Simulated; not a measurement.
MgO in space group Pm-3n (No. 223; Mg on 6c, O on 6d) under volume change, plane-wave PAW PBEsol, scaled uniformly.

| V (Å³/atom) | E − E(relaxed) (meV/atom) | P (GPa) | gap on the k-mesh (eV) |
|---|---|---|---|
| 13.249 | 41.7 | 11.03 | 3.02 |
| 13.685 | 17.5 | 6.78 | 2.96 |
| 14.122 | 4.2 | 3.13 | 2.90 |
| 14.559 | 0.0 | 0.00 | 2.84 |
| 14.996 | 3.8 | -2.70 | 2.78 |
| 15.433 | 14.4 | -5.02 | 2.71 |
| 15.869 | 30.9 | -7.02 | 2.65 |

**Question.** What does a third-order Birch–Murnaghan fit give for V₀, B₀ and B′?

**Answer.** V₀ = 14.56 Å³/atom, B₀ = 96.8 GPa, B′ = 4.0.

**Question.** How does the gap respond to pressure near equilibrium?

**Answer.** dE_g/d ln V ≈ -2.0 eV, so dE_g/dP = −(dE_g/d ln V)/B₀ ≈ 21 meV/GPa (for the gap sampled on this mesh).

The workflow started from a Materials Project entry (that database holds measured and hypothetical structures alike); the Crystallography Open Database copy checked does not list it. It is not the phase usual at ambient conditions (space group No. 225). The PBEsol relaxation kept the symmetry of its start; phonons on a q-mesh show no instability.

Potentials: the later of the program's two PAW sets.
